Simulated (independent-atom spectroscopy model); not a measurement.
Model calculation of the angle-resolved photoelectron peak ratio of a uniform film on a substrate, with effective attenuation lengths from TPP-2M inelastic mean free paths (nominal band gaps) corrected for elastic scattering by the single-scattering albedo, Dirac-Hartree-Slater cross sections, magic-angle geometry in the dipole approximation. Angles are from the surface normal. Film Cr (6.89 g/cm³) on SiC (3.21 g/cm³), photon energy 5414.7 eV, peaks Cr 2s (film) and Si 1s (substrate).

Attenuation lengths: 5.50 nm for the film peak in the film, 4.30 nm for the substrate peak in the film and 5.94 nm in the substrate.

Q: The model is R = R∞·[1 − exp(−d/(L_f cos θ))]/exp(−d/(L_s cos θ)), with L_f and L_s the lengths of the film and substrate peaks in the film, and R∞ = 0.6380 the ratio of the two bulk signals. How thick is the film?

```
emission angle (°)  film/substrate ratio
                 0                 0.234
                10                 0.238
                20                 0.252
                30                 0.280
                40                 0.328
                45                 0.364
                50                 0.414
                55                 0.486
```

A: d = 1.6 nm. At normal emission 1 − exp(−d/L_f) = 0.252 and exp(−d/L_s) = 0.689, which gives R ≈ 0.234.
